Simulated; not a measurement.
Given:

Y2N:
```xyz
3
Lattice="3.4638 0.0000 0.0000 -1.7319 2.9998 0.0000 0.0000 0.0000 5.9287" Properties=species:S:1:pos:R:3 pbc="T T T"
N      0.0000     0.0000     0.0000
Y      0.0000     1.9998     1.3135
Y      1.7319     0.9999     4.6152
```

This is the PBEsol-relaxed structure.

Question: All from plane-wave PAW PBEsol, unless another level is named. Predict the bulk modulus (Birch–Murnaghan fit).

Answer: 75.6 GPa.

Question: Predict the highest zone-centre frequency.

Answer: 11.76 THz.

Space group P-3m1 (anti-CdI2 type). A made-up cell: these elements were put on the sites of a structure type; neither database checked (COD, Materials Project) lists it. Whether it is the stable phase at ambient conditions was not checked. Symmetry was held in the PBEsol relaxation; of distortions, only those at the zone centre were tested. No spin polarisation was allowed. With an odd number of electrons in the cell and no spin polarisation, the count alone makes it a metal. As this level gives no gap, phonon frequencies hold no LO–TO term and depend on the k-mesh and smearing (Fermi–Dirac, 0.1 eV here).

Potentials: the earlier of the program's two PAW sets. The files were generated under PBE; for other functionals the program regenerates the frozen cores, and for LDA and PBEsol the local potential too.
